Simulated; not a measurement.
Values for one crystal, relaxed and computed with plane-wave PAW PBE; other levels are named.

* **Volume per atom**: 11.60 Å³
* **Band gap**: 3.86 eV (indirect)
* **Gap with spin–orbit coupling**: 3.84 eV
* **Electron effective mass**: 1.3, 2.2, 3.4 mₑ (principal values)
* **Hole effective mass**: 1.0 along x, 2.0 along z (mₑ)
* **Valence-band maximum**: at Γ
* **Formation energy from the elements (no fitted shifts)**: -3.38 eV/atom

**Question.** Pick the material that matches.
A) BaSrTi2O6, P4mm (Pearson symbol tP10)
B) SrZrO3, R3c (Sr on 6a, Zr on 6a, O on 18b)
C) TaNO, P2_1 (Pearson symbol mP12)
D) ZrO2, Pca2_1 (Zr on 4a, O on 4a, O on 4a)

**Answer.** D, ZrO2, Pca2_1 (Zr on 4a, O on 4a, O on 4a)

The PBE relaxation kept the symmetry of its start. No spin polarisation was allowed. The references are the lowest solids computed at this level, not always the standard phases (solids in place of the gases). Spin–orbit coupling is left out wherever it is not named.

Potentials: the earlier of the program's two PAW sets.
